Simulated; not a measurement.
## NaB: what changed settings do

All trials start from this input:

```yaml
crystal:
  lattice:
    - [0.0, 2.683869, 2.683869]
    - [2.683869, 0.0, 2.683869]
    - [2.683869, 2.683869, 0.0]
  atoms:
    - { symbol: Na, position: [0.0, 0.0, 0.0] }
    - { symbol: B, position: [0.5, 0.5, 0.5] }
basis:
  ecutwfc: 420
kpoints:
  mp_grid: { grid: [8, 8, 8] }
hamiltonian:
  xc: pbe
scf:
  occupations: { method: gaussian, width: 0.1 }
output:
  forces: true
  stress: true
  eigenvalues: true
```

Command:

```bash
dft run input.yaml --threads 1 --pin off --max-ram 1331MiB --backend cpu --events-out ev --progress --plain --runs-dir out
```

The run converges in 6 SCF iterations on 29 irreducible k-points: pressure 0.08 GPa, no gap.

Settings here are deliberately varied, not converged. Each trial's input is given as a difference from the reference's; energies are extrapolated to zero smearing where there is one, and pressure is positive in compression. Charged cells sit in a uniform background, and their pressures hang on that convention.

Problem. Trial 1:

```diff
 hamiltonian:
-  xc: pbe
+  xc: pbesol
```

What happens?

Solution. The run converges in 6 SCF iterations on 29 irreducible k-points: pressure -1.06 GPa, no gap.

Problem. Trial 2:

```diff
+total_charge: -0.1
 basis:
-  ecutwfc: 420
+  ecutwfc: "11 Ha"
 kpoints:
-  mp_grid: { grid: [8, 8, 8] }
+  mp_grid: { kspacing: 0.36 }
 scf:
-  occupations: { method: gaussian, width: 0.1 }
+  occupations: { method: tetrahedron_uncorrected }
 output:
+  optics: { e_range: [0, 10], sigma: 0.2 }
```

What happens?

Solution. The run converges in 8 SCF iterations on 16 irreducible k-points: pressure -0.77 GPa (with the neutralising background of the charged cell), no gap. It warns that the printed bands weren't solved further after the SCF; that the cutoff lies under the recommended one, 420 eV for these potentials; that optics were asked on partly filled bands.

Problem. Trial 3:

```diff
 kpoints:
-  mp_grid: { grid: [8, 8, 8] }
+  mp_grid: { grid: [3, 3, 7] }
 hamiltonian:
-  xc: pbe
+  xc: pbesol
```

What happens?

Solution. The run converges in 6 SCF iterations on 22 irreducible k-points: pressure -1.03 GPa, no gap. It warns that the mesh lowers the symmetry.

Problem. Trial 4 (volume scaled):

```diff
 crystal:
   lattice:
-    - [0.0, 2.683869, 2.683869]
-    - [2.683869, 0.0, 2.683869]
-    - [2.683869, 2.683869, 0.0]
+    - [0.0, 2.7954654467, 2.7954654467]
+    - [2.7954654467, 0.0, 2.7954654467]
+    - [2.7954654467, 2.7954654467, 0.0]
 kpoints:
+  band_path: { path: [[0, 0, 0], [0.5, 0, 0], [0.5, 0.5, 0.5]], npoints: 8 }
 hamiltonian:
-  xc: pbe
+  xc: pbesol
 scf:
-  occupations: { method: gaussian, width: 0.1 }
+  occupations: { method: tetrahedron }
```

What does the program give?

Solution. The run converges in 6 SCF iterations on 29 irreducible k-points: pressure -3.21 GPa, no gap. It warns that the printed bands weren't solved further after the SCF; that forces and stress under tetrahedra may miss the energy's slope.

Problem. Trial 5:

```diff
 crystal:
   lattice:
-    - [0.0, 2.683869, 2.683869]
-    - [2.683869, 0.0, 2.683869]
-    - [2.683869, 2.683869, 0.0]
+    - [0.0, 2.473708766, 2.473708766]
+    - [2.473708766, 0.0, 2.473708766]
+    - [2.473708766, 2.473708766, 0.0]
 scf:
-  occupations: { method: gaussian, width: 0.1 }
+  occupations: { method: fermi_dirac, width: "100 K" }
+  max_iter: 3
+  convergence: { accept_max_iter: true }
```

How does this run end?

Solution. It warns that the printed bands weren't solved further after the SCF. The run stops unconverged after 3 SCF iterations (the limit was accepted, so it prints numbers of an unconverged density).

Next try, with these keys changed back:

```diff
 scf:
-  max_iter: 3
-  convergence: { accept_max_iter: true }
+  max_iter: 80
```

The run converges in 6 SCF iterations on 29 irreducible k-points: energy 115 meV per atom above the reference, pressure 10.92 GPa, no gap.

Problem. Trial 6:

```diff
 crystal:
   atoms:
-    - { symbol: B, position: [0.5, 0.5, 0.5] }
+    - { symbol: B, position: [0.5093149107, 0.4906850893, 0.5093149107] }
 basis:
-  ecutwfc: 420
+  ecutwfc: "29 Ry"
 kpoints:
-  mp_grid: { grid: [8, 8, 8] }
+  mp_grid: { grid: [5, 8, 1] }
+  band_path: { path: [[0, 0, 0], [0.5, 0, 0], [0.5, 0.5, 0.5]], npoints: 4 }
 scf:
-  occupations: { method: gaussian, width: 0.1 }
+  occupations: { method: tetrahedron_uncorrected }
+  n_extra_bands: 2.5
+  max_iter: 77
```

What happens?

Solution. The program refuses the input:

```text
Error: YAML parse error: error: line 18 column 18: invalid u64
```

Next try, with these keys changed back:

```diff
 scf:
-  n_extra_bands: 2.5
```

The run converges in 7 SCF iterations on 21 irreducible k-points: energy 24.6 meV per atom below the reference, pressure -0.69 GPa, largest force 0.106 eV/Å, no gap. It warns that the printed bands weren't solved further after the SCF; that the cutoff lies under the recommended one, 420 eV for these potentials; that the mesh lowers the symmetry.

Problem. Trial 7:

```diff
 crystal:
   lattice:
-    - [0.0, 2.683869, 2.683869]
-    - [2.683869, 0.0, 2.683869]
-    - [2.683869, 2.683869, 0.0]
+    - [0.0, 2.7788747566, 2.7788747566]
+    - [2.7788747566, 0.0, 2.7788747566]
+    - [2.7788747566, 2.7788747566, 0.0]
 basis:
+  ecutrho_ratio: 2.5
 kpoints:
-  mp_grid: { grid: [8, 8, 8] }
+  mp_grid: { grid: [1, 1, 1] }
 scf:
+  max_iter: 60
 output:
+  optics: { e_range: [0, 10], sigma: 0.2 }
```

How does this run end?

Solution. The program refuses the input:

```text
Error: YAML parse error: error: line 11 column 18: invalid u32
```

Next try, with these keys changed back:

```diff
 basis:
-  ecutrho_ratio: 2.5
```

The run converges in 8 SCF iterations on 1 irreducible k-point: energy 1.52 eV per atom above the reference, pressure 4.05 GPa, no gap. It warns that optics were asked on partly filled bands.

Problem. Trial 8:

```diff
 kpoints:
-  mp_grid: { grid: [8, 8, 8] }
+  mp_grid: { grid: [1, 1, 1], shift: [0.25, 0.25, 0.25] }
 scf:
+  mixing: { ndim: 4, preconditioner: ldos }
+  initial_density: { chi_scale: 0, normalization: atom }
+  max_iter: 58
```

How does this run end?

Solution. The run converges in 7 SCF iterations on 1 irreducible k-point: energy 235 meV per atom above the reference, pressure 0.62 GPa, gap on the sampled k-points 1.41 eV (the reference is a metal, so it comes from the sampling or the changed settings).

Time and hardware: 10 of the runs behind this (inputs of 2 atoms; 1 unconverged or failed) lasted 0.95 to 5.3 s of wall time each (median 2.3 s), on one thread (processor not recorded). For example: PBEsol single point (3 runs), 1.8 to 2.6 s each; PBE single point (6 runs), 0.95 to 5.3 s each. Each time covers all that its run computed. The program was a development build.
